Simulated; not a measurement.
A starting guess for TeMo:

```
CELL_PARAMETERS angstrom
      3.40794     0.00000     0.00000
      0.00000     3.40794     0.00000
      0.00000     0.00000     3.40794
ATOMIC_POSITIONS crystal
  Mo 0.00000 0.00000 0.00000
  Te 0.50000 0.50000 0.50000
```

Q: What pressure does PBEsol in a plane-wave PAW code find here?

A: -13.9 GPa.

Q: Cell and atoms are relaxed under the start's symmetry. What changes?

A: The volume shrinks by 9.5 % and the energy changes by -90 meV/atom; space group Pm-3m. Structure at the end of this first relaxation, on a coarse k-mesh:
```
CELL_PARAMETERS angstrom
      3.29587     0.00000     0.00000
      0.00000     3.29587     0.00000
      0.00000     0.00000     3.29587
ATOMIC_POSITIONS crystal
  Mo 0.00000 0.00000 0.00000
  Te 0.50000 0.50000 0.50000
```

The start of the workflow was typed in or built on a structure type; neither database checked (COD, Materials Project) lists it. Its standing as an ambient phase is unchecked. The cell was relaxed with PBEsol under the symmetry of its start; of distortions, only those at the zone centre were tested. The run is not spin-polarised. Its formation energy is positive at this level, so the cell may be metastable or incomplete. Spin–orbit coupling is left out wherever it is not named.

Potentials: the earlier of the program's two PAW sets. The files were generated under PBE; for other functionals the program regenerates the frozen cores, and for LDA and PBEsol the local potential too.
